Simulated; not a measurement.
Time and memory for SiP₂O₇

```yaml
crystal:
  lattice:
    - [4.7470313738, 0.0, 0.0]
    - [-2.3735156869, 4.1110497622, 0.0]
    - [0.0, 0.0, 11.9959228298]
  atoms:
    - { symbol: Si, position: [0.0, 0.0, 0.0104003534] }
    - { symbol: Si, position: [0.0, 0.0, 0.5104003534] }
    - { symbol: P, position: [0.6666666667, 0.3333333333, 0.3911775279] }
    - { symbol: P, position: [0.3333333333, 0.6666666667, 0.8911775279] }
    - { symbol: P, position: [0.6666666667, 0.3333333333, 0.1296231543] }
    - { symbol: P, position: [0.3333333333, 0.6666666667, 0.6296231543] }
    - { symbol: O, position: [0.9450051746, 0.2734530312, 0.0971670619] }
    - { symbol: O, position: [0.6715521434, 0.9450051746, 0.5971670619] }
    - { symbol: O, position: [0.7265469688, 0.6715521434, 0.0971670619] }
    - { symbol: O, position: [0.0549948254, 0.7265469688, 0.5971670619] }
    - { symbol: O, position: [0.3284478566, 0.0549948254, 0.0971670619] }
    - { symbol: O, position: [0.2734530312, 0.3284478566, 0.5971670619] }
    - { symbol: O, position: [0.6666666667, 0.3333333333, 0.2604010371] }
    - { symbol: O, position: [0.3333333333, 0.6666666667, 0.7604010371] }
    - { symbol: O, position: [0.9450156979, 0.2734616475, 0.4236322472] }
    - { symbol: O, position: [0.6715540504, 0.9450156979, 0.9236322472] }
    - { symbol: O, position: [0.7265383525, 0.6715540504, 0.4236322472] }
    - { symbol: O, position: [0.0549843021, 0.7265383525, 0.9236322472] }
    - { symbol: O, position: [0.3284459496, 0.0549843021, 0.4236322472] }
    - { symbol: O, position: [0.2734616475, 0.3284459496, 0.9236322472] }
kpoints:
  mp_grid: { grid: [5, 5, 2] }
scf:
  occupations: { method: fermi_dirac, width: 0.02 }
hamiltonian:
  xc: pbe
  pseudopotentials: { kind: paw, frozen_core: stored }
output:
  forces: true
  stress: true
  populations: true
  efg: { quadrupole_moments_barn: { O: -0.02558 } }
relax:
  f_tol: 0.02
  max_steps: 60
```

```sh
dft run input.yaml --threads 1 --pin off --max-ram 3072MiB --backend cpu --events-out ev --progress --plain --runs-dir out
```

It runs on 1 thread of AMD EPYC 9R14 (Zen 4) (x86_64; 16 cores open to the job, memory cap 3.0 GiB, no GPU), a shared host with a load of 0.2 a core.

Question: How much time and memory should be set aside?

Answer: About 24 s of wall time (24 s of CPU time) and 0.57 GiB. The run holds 112 valence electrons in 76 bands, about 4535 plane waves a k-point and 10 irreducible k-points, and took 27 SCF iterations, over 5 ionic steps. Times on a shared host vary by tens of per cent.
